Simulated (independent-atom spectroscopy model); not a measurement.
**Electron backscattering and penetration of EuH₃Pd**

Material: EuH₃Pd, density 7.911 g/cm³ (from a cell in the Crystallography Open Database). Monte Carlo simulation with 6000 electron tracks, free-atom Dirac elastic cross sections and the Joy-Luo stopping power; no straggling, secondaries or channelling.

Input settings:

```yaml
task: "sem"
elements: ["Eu", "H", "Pd"]
counts: [1, 3, 1]
density: 7.911   # g/cm^3
beam_energy: [5, 15, 30]   # keV
tilt: 70   # deg
```

Beam tilt 70° from the normal.

| beam (keV) | backscatter coefficient | mean exit energy / beam energy | depth holding 99 % of tracks (nm) | median deposition depth (nm) | radius holding 90 % of exits (nm) |
| --- | --- | --- | --- | --- | --- |
| 5 | 0.63 | 0.81 | 120 | 27 | 73 |
| 15 | 0.66 | 0.84 | 660 | 160 | 360 |
| 30 | 0.66 | 0.85 | 2000 | 520 | 1100 |

Run: 0.82 s of CPU time on 1 thread of Intel(R) Xeon(R) Processor @ 2.60GHz (shared host), peak memory 0.87 GiB.
